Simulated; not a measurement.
Input file for the program:

Input:
```yaml
crystal:
  lattice:
    - [-1.5651196122, 1.5651196122, 1.5651196122]
    - [1.5651196122, -1.5651196122, 1.5651196122]
    - [1.5651196122, 1.5651196122, -1.5651196122]
  atoms:
    - { symbol: Mo, position: [0.0, 0.0, 0.0] }
kpoints:
  mp_grid: { grid: [18, 18, 18] }
  band_path:
    path:
      - [[0.0, 0.0, 0.0], [0.5, -0.5, 0.5], [0.0, 0.0, 0.5], [0.0, 0.0, 0.0], [0.25, 0.25, 0.25], [0.5, -0.5, 0.5]]  # Γ-H-N-Γ-P-H
      - [[0.25, 0.25, 0.25], [0.0, 0.0, 0.5]]  # P-N
    npoints: 18
basis: { xc_grid: 2 }
hamiltonian:
  xc: pbe
  dispersion: d3bj
  pseudopotentials: { kind: paw }
scf:
  n_extra_bands: 8
  convergence: { dr2_threshold: 0.0000000001 }
  occupations: { method: gaussian, width: 0.1 }
checkpoint: { write: metal.run }
output:
  forces: true
  stress: true
  eigenvalues: true
  cutoff_correction: 700 eV
  dos:
    e_range: [-15.0, 12.0]
    de: 0.05
    nscf_kmesh: { grid: [28, 28, 28] }
    projected: { site_lists: { cell: [Mo] } }
```

Output (shortened):

```
Pseudopotential: Mo, paw, valence charge 14
Functional definition: PBE
Crystal: 1 atoms, lattice volume = 15.336 Å³
Basis set: ecut = 420 eV, 321 PW (Γ), exchange–correlation on 40×40×40 points (8 copies of the dense FFT grid, shifted against one another)
Bands: 15, of which v1, the nominal top of the filled ones, is band 7 counted from 1 (6 counted from 0)
Symmetry: 48 space group operations
Space group: Im-3m (ITA 229), of the structure as read, at distance tolerance 2.5e-5 Å
k-points: 195 of 5832
SCF iter   1: F=—  HF=-4956.739066 eV  |F-HF|=—  |Δ(HF+E_count)|=         —  Δρ=3.09e-3  dr2=6.03e-4  ethr=1.77e-3  ⟨swp⟩=5.2  Hψ=15915  notcnv=0  defer=7
preconditioner: auto → none
SCF iter   2: F=—  HF=-4956.738983 eV  |F-HF|=—  |Δ(HF+E_count)|=   8.26e-5  Δρ=1.53e-3  dr2=1.43e-4  ethr=4.31e-6  ⟨swp⟩=2.0  Hψ=4961  notcnv=0  defer=33
SCF iter   3: F=—  HF=-4956.738987 eV  |F-HF|=—  |Δ(HF+E_count)|=   3.81e-6  Δρ=1.59e-4  dr2=1.80e-6  ethr=1.02e-6  ⟨swp⟩=1.0  Hψ=2558  notcnv=0  defer=33
SCF iter   4: F=—  HF=-4956.738986 eV  |F-HF|=—  |Δ(HF+E_count)|=   1.06e-6  Δρ=4.95e-5  dr2=1.10e-7  ethr=1.28e-8  ⟨swp⟩=2.0  Hψ=2895  notcnv=0  defer=33
SCF iter   5: F=—  HF=-4956.738986 eV  |F-HF|=—  |Δ(HF+E_count)|=   2.29e-8  Δρ=1.75e-5  dr2=3.49e-8  ethr=7.88e-10  ⟨swp⟩=2.7  Hψ=3912  notcnv=0  defer=33
SCF iter   6: F=-4956.738986 eV  HF=-4956.738986 eV  |F-HF|=2.73e-12  |Δ(HF+E_count)|=   9.90e-9  Δρ=1.14e-6  dr2=5.23e-11  ethr=1.00e-12  ⟨swp⟩=6.4  Hψ=13191  notcnv=0
SCF 1 converged in 6 iterations: F = -4956.738986 eV  dr2 = 5.23e-11
NSCF: frozen V_eff on 110 k-points
NSCF: frozen V_eff on 624 k-points
SCF converged after 6 iterations
Free energy (F): -4956.738986 eV
Harris-Foulkes:  -4956.738986 eV  (|F-HF|=2.73e-12)
Internal energy: -4956.736650 eV  (E = F + TS)
E sigma→0 (E₀):  -4956.737818 eV
Entropy (-TS):   -0.002336 eV (-2.336 meV/atom)
Estimated correction to a cutoff of 700 eV: -0.001189 eV
Fermi energy:    21.604084 eV
--- Per-component energies (eV) ---
  E_band       = -48.522575
  E_kinetic    = 441.936694
  E_local      = -770.044081  (includes V_loc(G=0)·N_el)
  E_nonlocal   = 142.732691
  E_hartree    = 255.244859
  E_xc         = -183.933978
  E_vxc        = -229.612516  (∫ρ·V_xc dr)
  E_paw        = -3201.315876  (= ΣΔE_a)
  E_vpaw       = -144.024978  (= ΣTr[D̂ρ^β])
  E_aug_tail   = 0.000045  (compensation charges beyond the density's cutoff)
  E_ewald      = -1640.628539
  E_disp       = -0.728465  (pairwise vdW)
  E_smearing   = -0.002336  (= −TS)
  E_closure    =  0.000000  (closes the sum)
  Σ components = -4956.738986   (vs F -4956.738986, Δ=0.00e0)
  [band-id]    e_kinetic+e_local+e_nonlocal+2·e_hartree+e_vxc+e_vpaw+e_augmentation_tail = -48.522427   (vs E_band -48.522575, Δ=1.48e-4)
--- Forces (eV/Å), atoms counted from 1 ---
  atom   1  Mo     0.00000000     0.00000000     0.00000000
  max |Σ_I F_I| component: 0.0 eV/Å
--- Stress (GPa, compression-positive) ---
       -0.001565       0.000000       0.000000
        0.000000      -0.001565       0.000000
        0.000000       0.000000      -0.001565
  P = ⅓ Tr σ = -0.0016 GPa (-0.016 kbar)
--- Band table (eV; the first three rows and the last of 195) ---
  k-point 0: bands = ["-39.7077", "-12.9221", "-12.9221", "-12.9221", "14.2894", "20.1770", "20.1770", "20.1770", "23.2717", "23.2717", "36.2966", "36.2966", "36.2966", "48.1493", "48.1493"]
  k-point 1: bands = ["-39.6993", "-12.9703", "-12.9369", "-12.9225", "14.4295", "20.0972", "20.1644", "20.3087", "23.1515", "23.2735", "36.4028", "36.5289", "36.5793", "46.9373", "47.7350"]
  k-point 2: bands = ["-39.6750", "-13.1077", "-12.9793", "-12.9235", "14.8285", "19.8756", "20.1088", "20.6985", "22.8875", "23.2845", "36.6602", "37.2059", "37.2885", "45.1908", "46.7518"]
  k-point 194: bands = ["-39.2221", "-13.9433", "-13.9433", "-13.9433", "15.9948", "15.9948", "25.6640", "25.6640", "25.6640", "30.7788", "30.7788", "30.7788", "41.6230", "42.6192", "42.6192"]
```

Cost: very roughly 9 core-seconds on shared cores.

The PBE+D3(BJ) relaxation kept the symmetry of its start. The run is not spin-polarised. The pairwise dispersion correction was not fitted to metals. Spin–orbit coupling is left out wherever it is not named.

Potentials: the later of the program's two PAW sets.

The program is a plane-wave DFT code.
